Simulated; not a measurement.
An unnamed-code run. Input:

Unnamed-code input:
```yaml
crystal:
  lattice:
    - [5.0857706491, 0.0, 0.0]
    - [0.0, 3.1721016013, 0.0]
    - [-0.0100406424, 0.0, 5.530806997]
  atoms:
    - { symbol: Mg, position: [0.4890800327, 0.0, 0.3339849673] }
    - { symbol: Al, position: [0.0159155341, 0.5, 0.1536145764] }
    - { symbol: O, position: [0.9053688198, 0.0, 0.3341576149] }
    - { symbol: N, position: [0.3703323881, 0.5, 0.1506734211] }
    - { symbol: Al, position: [0.4865715243, 0.5, 0.8359042496] }
    - { symbol: Al, position: [0.0080317772, 0.0, 0.6786037284] }
    - { symbol: N, position: [0.8721334873, 0.5, 0.8311563005] }
    - { symbol: N, position: [0.3725664364, 0.0, 0.6819051417] }
kpoints:
  mp_grid: { grid: [6, 9, 5] }
basis: { xc_grid: 2 }
hamiltonian:
  xc: pbe
  pseudopotentials: { paw: { folder: ./paw }, kind: paw }
scf:
  occupations: { method: gaussian, width: 0.01 }
relax:
  f_tol: 0.01
  max_steps: 60
  cell: { stress_tol: 0.03 }
output: { eigenvalues: true }
```

Output (shortened):

```
Relaxation: its limit of steps is 60 (relax.max_steps)
Pseudopotentials: kind: paw
Pseudopotential: Mg, paw, valence charge 10
Pseudopotential: Al, paw, valence charge 3
Pseudopotential: O, paw, valence charge 6
Pseudopotential: N, paw, valence charge 5
Functional definition: PBE
Crystal: 8 atoms, lattice volume = 89.226 Å³
Basis set: ecut = 420 eV, 1741 PW (Γ), exchange–correlation on 72×48×80 points (8 copies of the dense FFT grid, shifted against one another)
Bands: 28, of which v1, the nominal top of the filled ones, is band 20 counted from 1 (19 counted from 0)
Symmetry: 2 space group operations
Space group: Pm (ITA 6), of the structure as read, at distance tolerance 4.5e-5 Å
k-points: 80 of 270 (time reversal used)
Initial density: superposition of atomic densities (chi_scale 0.1, normalization cell, long waves kept (reshape's long-wave potential 0.12 eV rms))
Initial wavefunctions: pseudopotential atomic-orbital guess
Eigensolver: davidson
Functional: x = pbe(κ = 0.804, μ = 0.2195149727645171), c = pbe(β = 0.06672455060314922)
SCF iter   1: F=—  HF=-5272.373542 eV  |F-HF|=—  |Δ(HF+E_count)|=         —  Δρ=1.34e-1  dr2=2.29e1  ethr=3.10e-3  ⟨swp⟩=6.2  Hψ=11500  notcnv=0
all-band conjugate gradients solve this SCF's bands
preconditioner: auto → Resta (q_TF=auto, 2.387 Å⁻¹)
SCF iter   2: F=—  HF=-5266.904699 eV  |F-HF|=—  |Δ(HF+E_count)|=    5.47e0  Δρ=5.30e-2  dr2=4.64e0  ethr=3.10e-3  ⟨swp⟩=3.0  Hψ=5194  notcnv=0  defer=238
SCF iter   3: F=—  HF=-5265.554996 eV  |F-HF|=—  |Δ(HF+E_count)|=    1.35e0  Δρ=1.50e-2  dr2=4.14e-1  ethr=3.10e-3  ⟨swp⟩=3.2  Hψ=4324  notcnv=0  defer=228
SCF iter   4: F=—  HF=-5265.417998 eV  |F-HF|=—  |Δ(HF+E_count)|=   1.37e-1  Δρ=2.57e-3  dr2=1.12e-2  ethr=1.03e-3  ⟨swp⟩=4.0  Hψ=4555  notcnv=0  defer=210
SCF iter   5: F=—  HF=-5265.416315 eV  |F-HF|=—  |Δ(HF+E_count)|=   1.68e-3  Δρ=6.73e-4  dr2=3.09e-4  ethr=2.81e-5  ⟨swp⟩=3.2  Hψ=4071  notcnv=0  defer=210
SCF iter   6: F=—  HF=-5265.416307 eV  |F-HF|=—  |Δ(HF+E_count)|=   8.06e-6  Δρ=1.73e-4  dr2=2.22e-5  ethr=7.71e-7  ⟨swp⟩=2.0  Hψ=4044  notcnv=0  defer=210
SCF iter   7: F=—  HF=-5265.416490 eV  |F-HF|=—  |Δ(HF+E_count)|=   1.83e-4  Δρ=3.68e-5  dr2=1.01e-6  ethr=5.55e-8  ⟨swp⟩=2.0  Hψ=3793  notcnv=0  defer=210
SCF iter   8: F=-5265.416491 eV  HF=-5265.416491 eV  |F-HF|=3.86e-9  |Δ(HF+E_count)|=   7.61e-7  Δρ=1.03e-5  dr2=7.87e-8  ethr=2.50e-10  ⟨swp⟩=11.6  Hψ=12227  notcnv=0
SCF 1 converged in 8 iterations: F = -5265.416491 eV  dr2 = 7.87e-8
relax step   1: F+E_penalty+E_count = -5265.41649111 eV  Δ(F+E_penalty+E_count) = +0.000e0 eV  max|allowed force component| = 5.433e-4 eV/Å  Δτ_max = 0.0000 Å  P = +0.007 GPa  Ω = 89.226 Å³  (8 SCF iters, dr2 threshold 1.00e-7 eV, accepted)
Crystal: 8 atoms, lattice volume = 89.226 Å³
Initial density: handed on by an earlier stage of this run
Initial wavefunctions: pseudopotential atomic-orbital guess (no wavefunctions were taken with the density)
iter 1 solved again at ethr=3.57e-8 eV; its pass at ethr=3.10e-3 eV (dr2=1.43e-5 eV) is discarded
SCF iter   1: F=—  HF=-5265.416321 eV  |F-HF|=—  |Δ(HF+E_count)|=         —  Δρ=1.20e-5  dr2=1.11e-7  ethr=3.57e-8  ⟨swp⟩=3.0  Hψ=18435  notcnv=0
preconditioner: auto → Resta (q_TF=auto, 2.387 Å⁻¹)
SCF iter   2: F=—  HF=-5265.416491 eV  |F-HF|=—  |Δ(HF+E_count)|=   1.70e-4  Δρ=6.73e-6  dr2=3.08e-8  ethr=2.79e-10  ⟨swp⟩=2.0  Hψ=3840  notcnv=0
SCF iter   3: F=—  HF=-5265.416491 eV  |F-HF|=—  |Δ(HF+E_count)|=   1.06e-8  Δρ=3.98e-6  dr2=1.20e-8  ethr=7.69e-11  ⟨swp⟩=2.0  Hψ=3624  notcnv=0
SCF iter   4: F=—  HF=-5265.416491 eV  |F-HF|=—  |Δ(HF+E_count)|=   1.10e-8  Δρ=1.83e-6  dr2=2.75e-9  ethr=3.01e-11  ⟨swp⟩=2.0  Hψ=3249  notcnv=0
SCF iter   5: F=—  HF=-5265.416491 eV  |F-HF|=—  |Δ(HF+E_count)|=  2.40e-10  Δρ=7.55e-7  dr2=3.32e-10  ethr=6.86e-12  ⟨swp⟩=2.0  Hψ=3407  notcnv=0
SCF iter   6: F=—  HF=-5265.416491 eV  |F-HF|=—  |Δ(HF+E_count)|=  5.00e-11  Δρ=3.50e-7  dr2=7.66e-11  ethr=1.00e-12  ⟨swp⟩=2.4  Hψ=3526  notcnv=0
SCF iter   7: F=-5265.416491 eV  HF=-5265.416491 eV  |F-HF|=0.00e0  |Δ(HF+E_count)|=  1.00e-11  Δρ=1.70e-7  dr2=1.50e-11  ethr=1.00e-12  ⟨swp⟩=5.0  Hψ=8640  notcnv=0
SCF 2 converged in 7 iterations: F = -5265.416491 eV  dr2 = 1.50e-11
relax step   2: F+E_penalty+E_count = -5265.41649114 eV  Δ(F+E_penalty+E_count) = -2.974e-8 eV  max|allowed force component| = 5.240e-4 eV/Å  Δτ_max = 0.0000 Å  P = +0.007 GPa  Ω = 89.226 Å³  stress off target by 8.93e-3 GPa  SCF on the basis re-selected at this cell (its energy is not comparable with the rows above)  (7 SCF iters)
basis re-selected at this cell: Δ(F+E_penalty+E_count) = -2.974e-8 eV, ΔP = +0.000 GPa vs the last step
the relaxation is at rest under the 2 symmetry operations that the run kept from its start: a minimum is not shown …
SCF converged after 7 iterations
Free energy (F): -5265.416491 eV
Harris-Foulkes:  -5265.416491 eV  (|F-HF|=0.00e0)
Internal energy: -5265.416491 eV  (E = F + TS)
E sigma→0 (E₀):  -5265.416491 eV
Fermi energy:    8.272304 eV
--- Per-component energies (eV) ---
  E_band       = -292.016130
  E_kinetic    = 707.214236
  E_local      = -2862.081302  (includes V_loc(G=0)·N_el)
  E_nonlocal   = 379.936550
  E_hartree    = 1042.727774
  E_xc         = -395.529554
  E_vxc        = -446.896365  (∫ρ·V_xc dr)
  E_paw        = -2255.314001  (= ΣΔE_a)
  E_vpaw       = -155.648084  (= ΣTr[D̂ρ^β])
  E_aug_tail   = 0.003249  (compensation charges beyond the density's cutoff)
  E_ewald      = -1882.373443
  E_smearing   =  0.000000  (= −TS)
  E_closure    =  0.000000  (closes the sum)
  Σ components = -5265.416491   (vs F -5265.416491, Δ=0.00e0)
  [band-id]    e_kinetic+e_local+e_nonlocal+2·e_hartree+e_vxc+e_vpaw+e_augmentation_tail = -292.016167   (vs E_band -292.016130, Δ=-3.67e-5)
--- Forces (eV/Å), atoms counted from 1 ---
  atom   1  Mg     0.00007670     0.00000000    -0.00021398
  atom   2  Al    -0.00018945     0.00000000    -0.00001007
  atom   3  O      0.00010583     0.00000000     0.00037066
  atom   4  N      0.00009151     0.00000000     0.00051408
  atom   5  Al    -0.00052133     0.00000000    -0.00006401
  atom   6  Al    -0.00001671     0.00000000    -0.00021883
  atom   7  N      0.00042079     0.00000000     0.00004973
  atom   8  N      0.00005381     0.00000000    -0.00042783
  max |Σ_I F_I| component: 2.12e-5 eV/Å
--- Stress (GPa, compression-positive) ---
        0.006965       0.000000      -0.000865
        0.000000       0.006112       0.000000
       -0.000804       0.000000       0.008581
  P = ⅓ Tr σ = 0.0072 GPa (0.072 kbar)
  The stress holds the Pulay correction. Without it, at fixed plane waves, as pw.x and ABINIT print it: P = -0.2522 GPa
  The stress includes an estimate of the error left by incomplete SCF convergence (largest component  0.0000 GPa; it does not cover the PAW one-centre terms).
--- Band table (eV; the first three rows and the last of 80) ---
  k-point 0: bands = ["-65.6172", "-32.4368", "-32.3457", "-32.3446", "-12.1822", "-7.6077", "-5.9559", "-5.3183", "0.5553", "0.9273", "2.6905", "2.7612", "3.3581", "4.4545", "4.9280", "4.9769", "6.1981", "6.3118", "7.0202", "7.3861", "9.1585", "11.8584", "12.6104", "13.3028", "14.6402", "15.9356", "16.1471", "17.4068"]
  k-point 1: bands = ["-65.6172", "-32.4368", "-32.3457", "-32.3447", "-12.1753", "-7.6255", "-5.9248", "-5.3859", "0.7476", "1.0919", "2.5239", "2.7034", "3.4640", "4.1534", "4.9508", "5.0659", "6.2110", "6.2689", "6.5461", "7.3631", "9.7609", "12.0004", "12.9009", "13.4772", "14.5158", "15.7808", "16.0995", "16.9637"]
  k-point 2: bands = ["-65.6172", "-32.4368", "-32.3457", "-32.3447", "-12.1641", "-7.6559", "-5.8308", "-5.5368", "1.1494", "1.5514", "2.0063", "2.7248", "3.1074", "4.3490", "4.9082", "5.2864", "5.5156", "6.2339", "6.3399", "7.3244", "10.8859", "11.9516", "13.3942", "13.7610", "14.4299", "15.3431", "15.8061", "16.7165"]
  k-point 79: bands = ["-65.6159", "-32.4347", "-32.3707", "-32.3417", "-11.8408", "-6.5296", "-5.5948", "-5.2084", "0.1483", "0.5789", "1.6742", "2.1207", "2.9330", "4.0238", "4.5386", "5.1826", "5.3903", "5.5499", "6.0434", "6.5771", "10.9504", "11.7967", "12.3580", "12.8264", "14.6336", "15.6339", "15.9264", "16.5466"]
  band table: 28 of 28 bands, residual norms ≤ 1.0e-3 eV
--- Relaxed structure (1 steps of the walk, 1 accepted, 1 SCFs on fresh bases) ---
  F+E_penalty+E_count = -5265.41649114 eV   max|allowed force component| = 5.240e-4 eV/Å   (the final SCF, on the basis selected at the relaxed cell)
to start a new deck from the relaxed geometry:
  cell:  # Å, volume = 89.2262 Å³
    - [5.0857706491, 0.0, 0.0]
    - [0.0, 3.1721016013, 0.0]
    - [-0.0100406424, 0.0, 5.530806997]
  atoms:
    - { symbol: Mg, position: [0.48908003270000006, 0.0, 0.33398496730000005] }
    - { symbol: Al, position: [0.0159155341, 0.5000000000000001, 0.1536145764] }
    - { symbol: O, position: [0.9053688198000001, 0.0, 0.33415761490000007] }
    - { symbol: N, position: [0.3703323881, 0.5000000000000001, 0.15067342110000004] }
    - { symbol: Al, position: [0.4865715243000001, 0.5000000000000001, 0.8359042496000001] }
    - { symbol: Al, position: [0.0080317772, 0.0, 0.6786037284] }
    - { symbol: N, position: [0.8721334873000001, 0.5000000000000001, 0.8311563005000001] }
    - { symbol: N, position: [0.37256643640000003, 0.0, 0.6819051417000002] }
```

Cost: about 40 core-seconds (a rough figure) on shared cores.

The start of the workflow was typed in or built on a structure type; neither database checked (COD, Materials Project) lists it. Whether it is the stable phase at ambient conditions was not checked. Symmetry was held in the PBE relaxation; its stability against distortions is not shown here.

Potentials: the earlier of the program's two PAW sets.

The unnamed code is a plane-wave DFT program.
